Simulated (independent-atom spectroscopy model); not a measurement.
YFe₆Co₅W: electron backscattering and penetration

Material: YFe₆Co₅W, density 8.944 g/cm³ (from a DFT-relaxed cell). Monte Carlo simulation with 6000 electron tracks, free-atom Dirac elastic cross sections and the Joy-Luo stopping power; no straggling, secondaries or channelling.

Beam tilt 30° from the normal.

```tsv
beam (keV)	backscatter coefficient	mean exit energy / beam energy	depth holding 99 % of tracks (nm)	median deposition depth (nm)	radius holding 90 % of exits (nm)
10	0.38	0.73	320	95	180
15	0.37	0.72	620	190	370
30	0.39	0.73	2000	590	1100
```

Run: 1.9 s of CPU time on 1 thread of Intel(R) Xeon(R) Processor @ 2.60GHz (shared host), peak memory 0.87 GiB.
